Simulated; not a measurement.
Calculated with an electronic-structure code: Hf2Au, vacancy hop by nudged elastic band

input.yaml:

```yaml
crystal:
  lattice:
    - [0.0, 6.489222, 2.8e-07]
    - [6.489222, 0.0, 2.8e-07]
    - [3.2446115, 3.2446115, -11.65495172]
  atoms:
    - { symbol: Hf, position: [0.17148016, 0.16750493, 0.16094186] }
    - { symbol: Hf, position: [0.32981677, 0.32813987, 0.34116141] }
    - { symbol: Au, position: [-0.00141535, 0.00181769, -0.00234622] }
    - { symbol: Hf, position: [0.16924066, 0.16665708, 0.6600643] }
    - { symbol: Hf, position: [0.32849938, 0.33090676, 0.83661294] }
    - { symbol: Au, position: [-0.00024692, -0.00062868, 0.49996678] }
    - { symbol: Hf, position: [0.16977034, 0.66844232, 0.16257726] }
    - { symbol: Hf, position: [0.33270241, 0.83186691, 0.34034569] }
    - { symbol: Hf, position: [0.16466103, 0.6687195, 0.66093096] }
    - { symbol: Hf, position: [0.32926254, 0.82954036, 0.8411652] }
    - { symbol: Au, position: [-0.00198188, 0.49987518, 0.49961284] }
    - { symbol: Hf, position: [0.66854087, 0.16652371, 0.15951067] }
    - { symbol: Hf, position: [0.82726307, 0.3301792, 0.33592504] }
    - { symbol: Au, position: [0.50140485, 0.0014786, 0.003869] }
    - { symbol: Hf, position: [0.67182057, 0.17175389, 0.66174939] }
    - { symbol: Hf, position: [0.83157265, 0.329164, 0.83664971] }
    - { symbol: Au, position: [0.50305435, 5.637e-05, 0.4994199] }
    - { symbol: Hf, position: [0.67047925, 0.66666835, 0.16070696] }
    - { symbol: Hf, position: [0.82905665, 0.83008355, 0.33940383] }
    - { symbol: Au, position: [0.49910867, 0.49905881, 6.982e-05] }
    - { symbol: Hf, position: [0.67082175, 0.67079944, 0.66000752] }
    - { symbol: Hf, position: [0.83041126, 0.82572498, 0.84299819] }
    - { symbol: Au, position: [0.49675381, 0.50353874, 0.49855822] }
kpoints:
  mp_grid: { grid: [2, 2, 2] }
magnetization:
  spin_polarized: false
scf:
  occupations: { method: fermi_dirac, width: 0.1 }
hamiltonian:
  pseudopotentials: { kind: paw }
  xc: pbe
basis:
  ecutwfc: 420
neb:
  images: 3
  relax_end_points: true
  climbing: true
  f_tol: 0.1
  max_iterations: 40
  order_check: false
  final_atoms:
    - { symbol: Hf, position: [0.17148016, 0.16750493, 0.16094186] }
    - { symbol: Hf, position: [0.32981677, 0.32813987, 0.34116141] }
    - { symbol: Au, position: [-0.00254735, 0.49869395, 0.00227394] }
    - { symbol: Hf, position: [0.16924066, 0.16665708, 0.6600643] }
    - { symbol: Hf, position: [0.32849938, 0.33090676, 0.83661294] }
    - { symbol: Au, position: [-0.00024692, -0.00062868, 0.49996678] }
    - { symbol: Hf, position: [0.16977034, 0.66844232, 0.16257726] }
    - { symbol: Hf, position: [0.33270241, 0.83186691, 0.34034569] }
    - { symbol: Hf, position: [0.16466103, 0.6687195, 0.66093096] }
    - { symbol: Hf, position: [0.32926254, 0.82954036, 0.8411652] }
    - { symbol: Au, position: [-0.00198188, 0.49987518, 0.49961284] }
    - { symbol: Hf, position: [0.66854087, 0.16652371, 0.15951067] }
    - { symbol: Hf, position: [0.82726307, 0.3301792, 0.33592504] }
    - { symbol: Au, position: [0.50140485, 0.0014786, 0.003869] }
    - { symbol: Hf, position: [0.67182057, 0.17175389, 0.66174939] }
    - { symbol: Hf, position: [0.83157265, 0.329164, 0.83664971] }
    - { symbol: Au, position: [0.50305435, 5.637e-05, 0.4994199] }
    - { symbol: Hf, position: [0.67047925, 0.66666835, 0.16070696] }
    - { symbol: Hf, position: [0.82905665, 0.83008355, 0.33940383] }
    - { symbol: Au, position: [0.49910867, 0.49905881, 6.982e-05] }
    - { symbol: Hf, position: [0.67082175, 0.67079944, 0.66000752] }
    - { symbol: Hf, position: [0.83041126, 0.82572498, 0.84299819] }
    - { symbol: Au, position: [0.49675381, 0.50353874, 0.49855822] }
```

The command:

```bash
dft run input.yaml --threads 4 --pin off --max-ram 8192MiB --backend cpu --events-out ev --progress --plain --runs-dir out
```

Origin of the cell: a database entry, scaled a little.

The cell is 2×2×2 cells of Hf2Au with one Au taken out; atom 3 (Au) hops into the empty site, 3.24 Å away before the end points are relaxed. All atoms were shaken by about 0.02 Å first.

Output (shortened):

```
Warning: neb: disabling space-group detection — the band's intermediate images generally break the endpoint symmetry, so no spatial operation reduces the k-mesh or symmetrises the density, ex […]
Pseudopotentials: kind: paw
Pseudopotential: Hf, paw, valence charge 26, recommended cutoff 420 eV (normal), Hf.paw
Pseudopotential: Au, paw, valence charge 19, recommended cutoff 420 eV (normal), Au.paw
Functional definition: PBE
  exchange = pbe_x(kappa = kappa, mu = beta*pi^2/3)
  correlation = pbe_c(beta = beta)
parallel-image band execution: 2 concurrent image workers
NEB image 0
Crystal: 23 atoms, lattice volume = 490.790 Å³
Basis set: ecut = 420 eV, 9559 PW (Γ), exchange–correlation on 90×90×180 points (8 copies of the dense FFT grid, shifted against one another)
Bands: 330, of which v1, the nominal top of the filled ones, is band 275 counted from 1 (274 counted from 0)
[… 6 lines left out …]
Initial density: superposition of atomic densities (neutral atoms: chi_scale 0, normalization atom), corrected by the library's trained network
Functional: x = pbe(κ = 0.804, μ = 0.219515), c = pbe(β = 0.066725)
SCF iter   1: F=—  HF=-343595.736138 eV  Δρ=5.16e-3  dr2=4.13e-1  defer=40
SCF iter   2: F=—  HF=-343595.754674 eV  Δρ=4.55e-3  dr2=3.82e-1  defer=137
SCF iter   3: F=—  HF=-343595.711108 eV  Δρ=9.65e-4  dr2=9.14e-3  defer=137
[… 3 lines left out …]
SCF iter   7: F=—  HF=-343595.709719 eV  Δρ=1.45e-5  dr2=7.32e-7  defer=114
SCF iter   8: F=—  HF=-343595.709720 eV  Δρ=4.65e-6  dr2=1.25e-7
SCF iter   9: F=-343595.709720 eV  HF=-343595.709720 eV  Δρ=1.22e-6  dr2=5.63e-9
NEB iter   1: max|band force component| = 3.131e0 eV/Å  barrier→ = 4.3399 eV  barrier← = 4.3395 eV  Δτ_max = 0.2000 Å  (59 SCF iters)
NEB iter   2: max|band force component| = 9.022e-1 eV/Å  barrier→ = 2.8508 eV  barrier← = 2.8503 eV  Δτ_max = 0.0935 Å  (40 SCF iters)
NEB iter   3: max|band force component| = 2.849e-1 eV/Å  barrier→ = 2.6177 eV  barrier← = 2.6173 eV  CI = image 2  Δτ_max = 0.0732 Å  (38 SCF iters)
NEB iter   4: max|band force component| = 1.566e-1 eV/Å  barrier→ = 2.5502 eV  barrier← = 2.5498 eV  CI = image 2  Δτ_max = 0.0357 Å  (36 SCF iters)
NEB iter   5: max|band force component| = 4.121e-2 eV/Å  barrier→ = 2.5402 eV  barrier← = 2.5398 eV  CI = image 2  Δτ_max = 0.0000 Å  (30 SCF iters)
--- NEB band (5 images, 5 band iterations, 203 SCF iterations, 71 more in tests of the images' electronic states and relaxations of end points) ---
  forward barrier  = 2.540229 eV
  backward barrier = 2.539797 eV
  lagrangian_above_aufbau_ev (what the smearing adds, to first order; not taken off the barriers): saddle image -0.191523 eV, end points -0.180007 and -0.180382 eV
  climbing image's point = of an order that was not read
  energies are F+E_penalty+E_count in eV, relative to image 0
  image     s (Å)  Δ vs image 0  max|band force component| (eV/Å)
      0    0.0000      0.000000                                 —
      1    0.8990      0.874091                          4.059e-2
  *   2    1.7980      2.540229                          2.649e-2
      3    2.6966      0.874957                          4.121e-2
      4    3.5953      0.000432                                 —
```

The converged band:

```
image  path over all atoms (Å)  ΔF (eV)  Au x     y  z (Å)
    0                     0.00    0.000  0.00  0.00   0.00
    1                     0.90    0.874  0.73  0.00   0.00
    2                     1.80    2.540  1.62  0.00   0.00
    3                     2.70    0.875  2.50  0.00   0.00
    4                     3.60    0.000  3.24  0.00   0.00
```

Highest image (2), forces in eV/Å:

```xyz
23
Lattice="0.000 6.489 0.000 6.489 0.000 0.000 3.245 3.245 -11.655" Properties=species:S:1:pos:R:3:forces:R:3 pbc="T T T" image=2
Hf    1.619    1.663   -2.095   -0.001   -0.024    0.013
Hf    3.335    3.242   -3.974   -0.013    0.000    0.026
Au    1.619   -0.004   -0.001    0.000    0.001    0.000
Hf    3.155    3.243   -7.704   -0.001    0.000   -0.021
Hf    4.863    4.908   -9.562    0.000   -0.024   -0.013
Au    1.619    1.620   -5.670    0.000   -0.002    0.008
Hf    4.863    1.610   -1.796    0.001   -0.019   -0.023
Hf    6.392    3.242   -3.974    0.013    0.000    0.026
Hf    6.571    3.243   -7.704    0.001    0.000   -0.021
Hf    8.108    4.854   -9.861    0.001   -0.019    0.024
Au    4.863    1.620   -5.988    0.000    0.002   -0.007
Hf    1.619    4.822   -2.097   -0.001    0.024    0.013
Hf    3.327    6.487   -3.953    0.001    0.000    0.021
Au    0.122    3.243   -0.002    0.003    0.000    0.001
Hf    3.147    6.487   -7.683    0.013    0.000   -0.026
Hf    4.863    8.066   -9.560    0.000    0.024   -0.013
Au    1.619    4.865   -5.669    0.000    0.002    0.007
Hf    4.863    4.876   -1.797    0.001    0.019   -0.023
Hf    6.400    6.487   -3.953   -0.001    0.000    0.021
Au    3.115    3.243    0.000   -0.002    0.000   -0.001
Hf    6.580    6.487   -7.683   -0.013    0.000   -0.026
Hf    8.108    8.120   -9.860    0.001    0.018    0.024
Au    4.863    4.865   -5.988    0.000   -0.002   -0.008
```

Barrier of this path: 2.54 eV forwards, 2.54 eV backwards, after 5 band iterations.

Caveats: no moments, though an odd count or open d shells may carry them; no spin-orbit coupling, though heavy elements are present; the k mesh is coarse if the cell is a metal; a small cell with a neutral vacancy and no spin, whose shape can make like sites unlike; the cell is held at a rescaled volume, and strain moves barriers; the hop was drawn among near neighbours and need not be the easiest path; few images and a loose tolerance, and neither the top nor the ends were tested for their order.

The run took 16 min on 4 threads of Arm Neoverse V2 (shared host), peak memory 4.9 GiB, from the program's own first density.
